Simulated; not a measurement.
According to PBEsol (plane waves, PAW), Ge in the hexagonal phase (P6_3/mmc; Ge on 4e, Ge on 4f) relaxes to a = 4.004 Å, c = 13.145 Å. Ge on 4e has 4 nearest neighbours from 2.45 Å (tetrahedral); Ge on 4f has 4 nearest neighbours from 2.45 Å (tetrahedral).

Electronic character: no gap, with almost no states at the Fermi level (zero-gap or semimetallic). The screened hybrid HSE06 puts the gap at 0.60 eV (a hybrid on a coarse mesh can open a false gap in a semimetal). Gap from PBEsol with spin–orbit coupling: none (metallic).

The bulk modulus is 67.5 GPa. The relaxed-ion elastic constants in GPa are C11 = 136, C12 = 38.8, C13 = 26.8, C33 = 151, C44 = 40.0. The elastic constants imply a Debye temperature near 347 K. The highest mode at Γ lies at 35.4 meV.

The first step of the workflow began from a Materials Project structure, measured or hypothetical; the Crystallography Open Database copy checked does not list it. It is not the phase usual at ambient conditions (space group No. 227). Symmetry was held in the PBEsol relaxation; of distortions, only those at the zone centre were tested. As this level gives no gap, shear constants depend on the k-mesh and smearing (Fermi–Dirac, 0.1 eV here). Scalar-relativistic: spin–orbit coupling is off unless named, which matters more the heavier the elements.

Potentials: the later of the program's two PAW sets.
